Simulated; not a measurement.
GaP (wurtzite, space group No. 186) at seven volumes, PBE in a plane-wave PAW code, shape and atoms relaxed at each. One row is withheld.

```csv
V (Å³/atom),P (GPa),gap on the k-mesh (eV)
18.986,8.91,1.43
19.612,5.44,1.45
20.237,2.50,1.36
20.863,0.00,1.29
21.489,-2.12,1.21
22.115,-3.90,1.13
22.741,?,?
```

Task: Fit the shown pressures and predict the withheld one.

Result: P = (3/2)B₀(x^(7/2) − x^(5/2))[1 + (3/4)(B′ − 4)(x − 1)] with x = (V₀/V)^(2/3). Least squares on the six rows gives V₀ = 20.864 Å³/atom, B₀ = 76.4 GPa, B′ = 4.49. At V = 22.741, x = 0.9442 and P = -5.43 GPa. The run itself gave -5.41 GPa.

Task: Do the same for the gap.

Result: A parabola in y = ln(V/V₀) gives E_g = 1.30 + (-2.5)y + (-10)y² eV; at y = 0.0861 that is 1.01 eV. The run gave 0.92 eV, so one smooth curve does not hold; the edges may move to other bands or points.

Space group P6_3mc (wurtzite). The workflow started from a Materials Project entry (that database holds measured and hypothetical structures alike); the Crystallography Open Database copy checked does not list it. It is not the phase usual at ambient conditions (space group No. 216). Symmetry was held in the PBE relaxation; its stability against distortions is not shown here. Scalar-relativistic: spin–orbit coupling is off unless named, which matters more the heavier the elements.

Potentials: the later of the program's two PAW sets.
